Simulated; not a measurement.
Zr2Te3Pd2: a first pass over candidate cells

Method: DFT PBE, scalar-relativistic, plane waves, PAW. The screen uses 420 eV, coarse Γ-centred meshes (up to 0.6 Å⁻¹ on the start cell), Gaussian smearing of 0.2 eV, tolerances of 0.08 eV/Å and 0.8 GPa and 16 steps at most, with the symmetry of each start kept. No spin polarisation. Energies are free energies per atom, good to about 0.1 eV/atom between metallic cells, end volumes are rough, and groups of ends are read at 0.1 Å.

The candidates are structure types from databases with the species swapped, cells proposed by chemical analogy and random cells on Wyckoff sites, with guessed sizes.

```tsv
#	made from	sites	V start (Å³/atom)
1	random sites (P4/mmm)	Zr 1a, 1c; Te 2e, 1b; Pd 2f	28.0
2	random sites (P6/mmm)	Zr 2e; Te 2c, 1a; Pd 2d	25.4
3	random sites (P4mm)	Zr 2c; Te 1b, 2c; Pd 1a, 1a	26.2
4	random sites (P321)	Zr 1a, 1b; Te 3e; Pd 2d	23.4
5	K2Sn2O3 cell (R-3m)	Zr 3a, 3b; Te 9d; Pd 6c	22.8
6	random sites (R-3m)	Zr 6c; Te 9d; Pd 3b, 3a	27.2
7	random sites (P4mm)	Zr 1a, 1b; Te 1a, 2c; Pd 1b, 1a	25.9
8	random sites (P3m1)	Zr 1a, 1a; Te 3d; Pd 1c, 1a	28.6
9	random sites (P6/mmm)	Zr 1b, 1a; Te 3f; Pd 2e	28.0
10	random sites (R-3m)	Zr 6c; Te 9e; Pd 3b, 3a	26.6
11	random sites (P6/mmm)	Zr 2d; Te 3f; Pd 1a, 1b	26.6
12	proposed by analogy (P-3m1)	Zr 2d; Te 2d, 1a; Pd 2d	22.8
13	random sites (P6/mmm)	Zr 2c; Te 2e, 1a; Pd 2d	23.4
14	random sites (P6/mmm)	Zr 1b, 1a; Te 3f; Pd 2c	25.5
15	proposed by analogy (P-3m1)	Zr 2d; Te 2d, 1a; Pd 2d	22.8
16	random sites (P6/mmm)	Zr 2d; Te 3g; Pd 2c	23.6
17	random sites (I4/mmm)	Zr 4e; Te 2b, 4d; Pd 4c	28.3
18	random sites (R-3m)	Zr 3a, 3b; Te 9e; Pd 6c	27.3
19	random sites (P6/mmm)	Zr 1a, 1b; Te 3g; Pd 2d	27.8
20	random sites (P6/mmm)	Zr 2e; Te 2d, 1b; Pd 2c	26.7
21	random sites (P3m1)	Zr 1a, 1b; Te 3d; Pd 1c, 1b	27.9
22	random sites (P-4m2)	Zr 1a, 1c; Te 2g, 1b; Pd 2g	28.4
23	random sites (R3m)	Zr 3a, 3a; Te 9b; Pd 3a, 3a	28.5
24	random sites (P6/mmm)	Zr 2e; Te 2c, 1b; Pd 2d	23.7
```

Task: Rank the ends, and say which starts fall together.

Result: The lowest end has space group P-3m1 (No. 164) and 23.4 Å³/atom; only candidate 12 reaches it. The lowest start before relaxing, candidate 12, is that one.

| # | E start (eV/atom) | E end (eV/atom) | end group | V end (Å³/atom) | finished | same end as |
| --- | --- | --- | --- | --- | --- | --- |
| 12 | 0.07 | 0.00 | P-3m1 | 23.4 | yes | - |
| 17 | 1.55 | 0.11 | I4/mmm | 23.4 | yes | - |
| 3 | 3.19 | 0.16 | P4mm | 24.1 | stopped early | - |
| 22 | 2.08 | 0.19 | P-4m2 | 23.7 | stopped early | - |
| 15 | 0.30 | 0.22 | P-3m1 | 23.4 | yes | - |
| 7 | 2.21 | 0.27 | P4mm | 26.9 | yes | - |
| 18 | 1.22 | 0.55 | R-3m | 24.2 | yes | - |
| 5 | 3.16 | 0.55 | R-3m | 23.8 | yes | 18 |
| 23 | 2.81 | 0.56 | R3m | 31.9 | stopped early | - |
| 6 | 3.72 | 0.64 | R-3m | 31.9 | yes | - |
| 24 | 1.31 | 0.64 | P6/mmm | 25.5 | yes | - |
| 10 | 1.16 | 0.71 | R-3m | 24.3 | yes | - |
| 11 | 0.83 | 0.72 | P6/mmm | 23.7 | yes | - |
| 1 | 0.77 | 0.72 | P4/mmm | 26.4 | yes | - |
| 16 | 9.84 | 0.81 | P6/mmm | 56.5 | yes | - |
| 4 | 4.13 | 0.97 | P-62m | 24.1 | yes | - |
| 2 | 1.26 | 1.00 | P6/mmm | 27.7 | yes | - |
| 20 | 1.79 | 1.00 | P6/mmm | 27.5 | yes | 2 |
| 21 | 9.20 | 1.04 | P3m1 | 31.5 | yes | - |
| 13 | 2.52 | 1.06 | P6/mmm | 28.2 | yes | - |
| 9 | 4.80 | 1.39 | P6/mmm | 48.6 | yes | - |
| 8 | 6.70 | 1.46 | P3m1 | 49.3 | yes | - |
| 19 | 5.05 | 1.70 | P6/mmm | 47.2 | yes | - |
| 14 | 6.54 | 1.71 | P6/mmm | 45.5 | yes | 19 |

Energies count from the lowest end; groups are read at 0.1 Å. Cells stopped early, at the step cap or the time limit, are upper bounds. Ends are matched loosely, so a merged end can be a slightly distorted copy, and ends listed apart can be strained forms of one structure.

Weakly bound directions are ill-defined at this level, which has no dispersion term (P4mm), and this can change margins and order among such cells. These runs have no spin–orbit coupling, which can matter for Te. The runs shown took about 53 CPU minutes on Intel(R) Xeon(R) Processor @ 2.70GHz, a shared host. Some types were kept out of the candidates beforehand, so the set may lack a known form.
